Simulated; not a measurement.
**In2Ge2O3: computed properties**

Level of theory: DFT PBE, scalar-relativistic, plane waves, PAW.

Plane waves to 420 eV, a k mesh through Γ of 6×6×4 on the computed 7-atom cell and Gaussian smearing (0.02 eV); no spin polarisation.

The structure is relaxed at this level of theory with its symmetry kept, and needn't be the ground state of this composition.

Space group P321 (No. 150), trigonal, a = 5.226 Å, c = 7.875 Å. Around In lie 3 O at 2.57 Å; Ge has 3 O at 1.93 Å; O is surrounded by 2 Ge at 1.93 Å and 2 In at 2.57 Å.

* Volume per atom: 179.6 bohr³
* Formation energy from the elements' standard states (uncorrected): -0.926 eV/atom
* Kohn–Sham band gap: 1.44 eV, indirect from Γ to (0.333, 0.333, 0.302)
* Orbital (Löwdin) character of the top 1 eV of the valence band: O 2p 30 %, Ge 4p 21 %, Ge 4s 19 %, In 5s 19 %, In 5p 8 %
* Orbital (Löwdin) character of the lowest 1 eV of the conduction band: In 5p 57 %, Ge 4p 22 %, O 2p 9 %
* Electron masses at the edge by direction of the standard setting (m_e; one valley, along these axes only; no spin-orbit coupling): x: 1.5; y: 1.5; z: 0.97
* Hole masses at the edge by direction of the standard setting (m_e; one valley, along these axes only; no spin-orbit coupling): x: 0.33; y: 0.33; z: 6.8
* Electronic dielectric constant xx, yy, zz (independent particles): 6.7, 6.7, 5.2
* Bader charge by site (e): In (2 in the cell) 0.68, Ge (2 in the cell) 1.20, O (3 in the cell) -1.25

The cell holds layers, chains or molecules and no dispersion correction was added, so their binding is poorly described.

The cell was found from a structure generator's guess, not taken from experiment. Kohn–Sham gaps at this level usually fall short of measured ones. Löwdin shares on free-atom orbitals overweight diffuse shells in the empty bands.

Timing: 4 of the runs behind this (inputs of 7 atoms; 1 unconverged or failed) lasted 28 s to 5.8 min of wall time each, on one thread of AMD EPYC 9R45 (Zen 5). For example: PBE cell relaxation, 58 s; PBE single point, 93 s. Launch command: `dft run input.yaml --threads 1 --pin off --max-ram 2560MiB --backend cpu --events-out ev --progress --plain --runs-dir out`. Each time covers all that its run computed. The hosts were shared with other jobs. The program was a development build.
